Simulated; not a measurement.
Task: Monolayer ScGe$_{2}$N$_{4}$ (MA2Z4 (octahedral core, outer Z over the far inner Z)-type, P-3m1 in the vacuum cell, 7 atoms) is relaxed with plane-wave PAW r²SCAN+D4. What in-plane lattice and thickness result?

Result: a = 3.093 Å; 7.28 Å between the outermost nuclei.

Electronic character: metallic. Work function: 7.29 eV. Magnetic order: ferromagnetic. Net moment: 0.07 μB per atom. Bader charges: N -1.54 to -1.50, Ge +2.09, Sc +1.90 e.

The layer was typed in or built on a layer type; whether it exists free-standing was not checked. Symmetry was held in the r²SCAN+D4 relaxation; whether a distortion lowers the energy is not shown. Magnetic state: ferromagnetic, the only order run, not a proven ground state. The moment sits mainly on the two inner N atoms (about 0.25 μB each), with almost none on Sc; antiparallel moments on these two N atoms were not tried. Other orbital occupations within this spin state were not tried. No Hubbard U is applied.

Potentials: the later of the program's two PAW sets.
